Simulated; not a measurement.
SiO2 in space group P4_2/nmc (No. 137; Si on 2a, O on 4d) under volume change, r²SCAN in a plane-wave PAW code, shape and atoms relaxed at each volume. The relaxed cell is layered: sheets of corner-sharing SiO₄ tetrahedra stacked along c. Nearly all of the volume change goes into c, so the softness is that of the spacing between sheets, here without a dispersion correction.

```json
[
 {"V (Å³/atom)": "9.920", "E − E(relaxed) (meV/atom)": "___", "P (GPa)": "___", "gap on the k-mesh (eV)": "___"},
 {"V (Å³/atom)": "10.247", "E − E(relaxed) (meV/atom)": "4.3", "P (GPa)": "2.46", "gap on the k-mesh (eV)": "6.05"},
 {"V (Å³/atom)": "10.574", "E − E(relaxed) (meV/atom)": "0.9", "P (GPa)": "0.99", "gap on the k-mesh (eV)": "6.00"},
 {"V (Å³/atom)": "10.901", "E − E(relaxed) (meV/atom)": "0.0", "P (GPa)": "-0.02", "gap on the k-mesh (eV)": "5.96"},
 {"V (Å³/atom)": "11.228", "E − E(relaxed) (meV/atom)": "0.7", "P (GPa)": "-0.65", "gap on the k-mesh (eV)": "5.94"},
 {"V (Å³/atom)": "11.555", "E − E(relaxed) (meV/atom)": "2.5", "P (GPa)": "-1.02", "gap on the k-mesh (eV)": "5.93"},
 {"V (Å³/atom)": "11.882", "E − E(relaxed) (meV/atom)": "___", "P (GPa)": "___", "gap on the k-mesh (eV)": "___"}
]
```

### Question
Some entries are withheld; supply them.

### Answer

- 9.920, E − E(relaxed) (meV/atom): 11.4
- 9.920, P (GPa): 4.53
- 9.920, gap on the k-mesh (eV): 6.13
- 11.882, E − E(relaxed) (meV/atom): 4.8
- 11.882, P (GPa): -1.22
- 11.882, gap on the k-mesh (eV): 5.93

### Question
What does a third-order Birch–Murnaghan fit give for V₀, B₀ and B′?

### Answer
V₀ = 10.90 Å³/atom, B₀ = 27.4 GPa, B′ = 13.5.

### Question
How does the gap respond to pressure near equilibrium?

### Answer
dE_g/d ln V ≈ -1.0 eV, so dE_g/dP = −(dE_g/d ln V)/B₀ ≈ 36 meV/GPa (for the gap sampled on this mesh).

The cell is a constructed one: a structure type filled with these elements; neither database checked (COD, Materials Project) lists it. It is not α-quartz, the stable phase at ambient conditions (space group No. 152 or 154). The r²SCAN relaxation kept the symmetry of its start; whether a distortion lowers the energy is not shown.

Potentials: the earlier of the program's two PAW sets. The files were generated under PBE; for other functionals the program regenerates the frozen cores, and for LDA and PBEsol the local potential too.
